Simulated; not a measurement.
ScBi (rock salt), relaxed with LDA (plane waves, PAW): a = b = c = 5.8744 Å, α = β = γ = 90.00°.

| Property | Value |
|---|---|
| ΔH_f (eV/atom) | -0.78 |
| B₀ by P(V) fit (GPa) | 69.6 |
| K_Hill (GPa) | 69.7 |
| G_Hill (GPa) | 35.4 |
| highest Γ mode, no LO–TO term (cm⁻¹) | 203 |
| Θ_D (K) | 233 |

Q: The same phase is relaxed and computed with PBEsol in the same code. What are the cell and these values now?

A: a = 5.940 Å, b = 5.940 Å, c = 5.940 Å, α = 90.00°, β = 90.00°, γ = 90.00°.

ΔH_f (eV/atom): -0.74
B₀ by P(V) fit (GPa): 64.4
K_Hill (GPa): 64.5
G_Hill (GPa): 32.6
highest Γ mode, no LO–TO term (cm⁻¹): 196
Θ_D (K): 225

Standing as an ambient phase not checked: ScBi, rock salt. Perhaps ordered models of mixed-site phases: ScBi, rock salt. All cells were relaxed under the symmetry of their starts (and spin orders); stability against distortions was not tested throughout. Rows with no word on spin ran without spin polarisation. Scalar-relativistic: spin–orbit coupling is off unless named, which matters more the heavier the elements.

Potentials: the later of the program's two PAW sets.

The program is a plane-wave DFT code.

Formation energies count from the lowest solids of the elements computed at the same level, not from gases.
